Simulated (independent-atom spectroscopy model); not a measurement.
# CaTi₄Cu₃O₁₂: photoelectron survey

Material: CaTi₄Cu₃O₁₂, density 4.914 g/cm³ (from a DFT-relaxed cell). Simulated without chemical shifts from Dirac-Slater cross sections, dipole angular factors and TPP-2M paths; analyser transmission is flat. The TPP-2M gap parameter is set to 0, which shortens the paths if the solid is an insulator. Listed are full shells bound by more than 14 eV, with kinetic energy above 150 eV and area above 1 % of the strongest (a doublet is listed only if both partners pass the cuts on binding and kinetic energy, and then whole if its stronger partner passes 1 %); Auger lines and the 2s levels of N, O and F are left out, and shallow levels are bands in real solids.

Input settings:

```yaml
task: "xps"
elements: ["Ca", "Ti", "Cu", "O"]
counts: [1, 4, 3, 12]
density: 4.914   # g/cm^3
photon_energy: 1486.7   # eV
source_analyser_angle: 54.7   # deg
valence_electrons: 123
tpp_gap_parameter: 0.0   # eV
```

Conditions: photon energy 1486.7 eV, 54.7° between source and analyser.

Peaks as binding energy (eV) (assignment, relative intensity): 25.4 (Ca 3p, 2.0), 32.6 (Ti 3p, 12.7), 44.3 (Ca 3s, 1.4), 58.7 (Ti 3s, 7.3), 75.1 (Cu 3p3/2, 18.9), 77.3 (Cu 3p1/2, 9.8), 122.5 (Cu 3s, 10.8), 346.2 (Ca 2p3/2, 10.8), 349.7 (Ca 2p1/2, 5.5), 438.4 (Ca 2s, 8.1), 453.8 (Ti 2p3/2, 61.8), 460.2 (Ti 2p1/2, 31.8), 532.0 (O 1s, 100.0), 560.9 (Ti 2s, 36.7), 932.7 (Cu 2p3/2, 96.1), 952.3 (Cu 2p1/2, 48.4), 1096.7 (Cu 2s, 25.6).

Problem. How do the shares of the listed intensity compare with the atomic fractions?

Solution. Cu: 43.0 % of the intensity, 15.0 % of the atoms; Ti: 30.8 % of the intensity, 20.0 % of the atoms; O: 20.5 % of the intensity, 60.0 % of the atoms; Ca: 5.7 % of the intensity, 5.0 % of the atoms. Subshell cross sections and mean free paths differ from peak to peak.
